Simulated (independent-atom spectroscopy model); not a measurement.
## CsErZnSe₃: microprobe k-ratios

Material: CsErZnSe₃, density 5.661 g/cm³ (from a cell in the Crystallography Open Database). Simulated microprobe data: single-scattering Monte Carlo (8000 tracks, Dirac elastic cross sections, Joy-Luo stopping), k-ratios against notional pure-element standards, absorption on the way out, no fluorescence or Coster-Kronig feeding. H to Be give no line.

Beam 25 keV at normal incidence, take-off angle 40°.

```
 line  mass share (%)  k-ratio  k / mass fraction  escaping fraction  mean depth (nm)
Cs Lα            22.1    0.200               0.91               0.77              680
Er Lα            27.8    0.256               0.92               0.90              610
Zn Kα            10.9    0.112               1.03               0.92              590
Se Lα            39.3    0.216               0.55               0.29              770
```

Run: 1.0 s of CPU time on 1 thread of Intel(R) Xeon(R) Processor @ 2.60GHz (shared host), peak memory 0.87 GiB. The time includes the standards where they had not yet been cached.
